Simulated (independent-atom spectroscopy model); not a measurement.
Calculated for a thin film: kinematic factor at the mean atomic weight, Rutherford cross section in the laboratory frame with L'Ecuyer screening, area = atoms × cross section. Energy loss, isotope splitting and nuclear resonances are left out, resolution is ideal, and atoms about as light as the ion give no peak. Conditions: 0.2 MeV ¹H ions, scattering angle 120°.

Task: Which composition gives this spectrum?

| energy (keV) | relative intensity |
| --- | --- |
| 182.0 | 16.9 |
| 190.7 | 82.3 |
| 197.1 | 100.0 |

In this model the signal per atom, relative to the largest, is 0.0422 for the peak at 182.0, 0.137 for the peak at 190.7, 1.00 for the peak at 197.1.

A. TlCu₆S₄
B. TlCu₂S₂
C. TlCuS₂
D. TlCu₄S₃

Result: A. Assignments: 182.0 S, 190.7 Cu, 197.1 Tl. Intensity over signal per atom gives S 16.9/0.0422 ≈ 400, Cu 82.3/0.137 ≈ 600, Tl 100.0/1.00 ≈ 100, in the ratio 4 : 6 : 1.
